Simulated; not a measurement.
KIO3 in space group R3m (No. 160; K on 3a, I on 3a, O on 9b) is relaxed with PBE (plane waves, PAW). What lattice parameters of the conventional cell result?

a = 6.297 Å, c = 8.319 Å.

Give the free coordinates with the occupied sites.

In one choice of origin and axes:

```
atom  site  symmetry       x       y       z
----  ----  --------  ------  ------  ------
K       3a        3m  0.0000  0.0000  0.9908
I       3a        3m  0.0000  0.0000  0.5048
O       9b        .m  0.0336  0.5168  0.0698
```

Is it a metal or does it have a gap at this level?

A gap of 2.60 eV, direct.

The workflow started from a Materials Project entry (that database holds measured and hypothetical structures alike); the Crystallography Open Database files this formula in space group No. 160, but the cells were not matched. Whether it is the stable phase at ambient conditions was not checked. The PBE relaxation kept the symmetry of its start; its stability against distortions is not shown here. Scalar-relativistic: spin–orbit coupling is off unless named, which matters more the heavier the elements.

Potentials: the later of the program's two PAW sets.
